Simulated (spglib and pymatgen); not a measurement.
## Te₂Mo: one structure

Space group P-6m2 (No. 187); a = b = 3.560 Å, c = 17.524 Å, α = β = 90.00°, γ = 120.00°

```
atom  site  symmetry       x       y       z
----  ----  --------  ------  ------  ------
Te      2h       3m.  0.3333  0.6667  0.1021
Mo      1a      -6m2  0.0000  0.0000  0.0000
```

Question: Which lines does a powder of this crystal give with Mo Kα radiation (λ = 0.71073 Å)?

Answer: Simulated powder pattern, Mo Kα, λ = 0.71073 Å (kinematic, ideal powder, no thermal factors, no anomalous dispersion; the 30 strongest lines at most, above 1 %, up to 2θ = 45°):

| 2θ (°) | I/Imax (%) | hkl |
|---|---|---|
| 2.32 | 100 | (0001) |
| 4.65 | 7.8 | (0002) |
| 13.24 | 3.5 | (1 0 -1 0) |
| 13.44 | 4.2 | (1 0 -1 1) |
| 14.98 | 2.8 | (1 0 -1 3) |
| 16.20 | 6.5 | (1 0 -1 4) |
| 17.66 | 6.7 | (1 0 -1 5) |
| 19.30 | 3.5 | (1 0 -1 6) |
| 23.03 | 2.0 | (1 1 -2 0) |
| 23.15 | 2.9 | (1 1 -2 1) |
| 28.29 | 1.3 | (2 0 -2 4) |
| 29.17 | 1.6 | (2 0 -2 5) |
| 31.39 | 1.3 | (1 1 -2 9) |
| 33.07 | 1.3 | (1 1 -2 10) |
| 36.79 | 1.2 | (2 1 -3 4) |
| 37.49 | 1.4 | (2 1 -3 5) |

The structure is the DFT-relaxed one (GGA, GGA+U or r2SCAN) of Materials Project entry mp-1023935. Analysis: spglib and pymatgen, 0.01 Å.
